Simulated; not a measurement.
BeF₂ and its competing phases

All numbers below come from an electronic-structure code, DFT PBE, scalar-relativistic, plane waves, PAW. Settings: cutoff 420 eV, Γ-centred meshes spaced at most about 0.3 Å⁻¹ (2π included), Gaussian smearing. No spin polarisation.

The zero of energy is the elements' standard structures at the same level (F₂ as a molecule); no fitted shifts are applied.

Temperature and zero-point effects are left out.

The competitors are the elements and 1 reference phase of this chemical system (from databases or known types: BeF2), relaxed at the same level; other known phases may be missing.

The candidate was reached from: 4-connected net, bridging atoms on its edges.

```cif
data_structure
_symmetry_space_group_name_H-M 'Fd-3m:1'
_symmetry_Int_Tables_number 227
_cell_length_a 7.2002
_cell_length_b 7.2002
_cell_length_c 7.2002
_cell_angle_alpha 90.000
_cell_angle_beta 90.000
_cell_angle_gamma 90.000
_cell_volume 373.28
loop_
_atom_site_label
_atom_site_type_symbol
_atom_site_symmetry_multiplicity
_atom_site_Wyckoff_symbol
_atom_site_fract_x
_atom_site_fract_y
_atom_site_fract_z
_atom_site_occupancy
Be1 Be 8 a 0.50000 0.00000 0.50000 1
F1 F 16 c 0.62500 0.87500 0.37500 1
```

Q: Is it stable, and against what?

A: Its formation energy is -3.248 eV/atom. The lowest competing phase at this composition is this:

| phase | space group | source | share of atoms | ΔE_f (eV/atom) |
| --- | --- | --- | --- | --- |
| BeF2 | P3_121 (No. 152) | Materials Project | 1.0000 | -3.252 |

The candidate lies level with this phase within the noise. The candidate matches no cell in the subsets of the Crystallography Open Database and the Materials Project at hand. Checks: imaginary modes on a 2×2×2 q mesh (to 59i cm⁻¹). So it is a saddle point, neither stable nor metastable. It has the beta-cristobalite type.
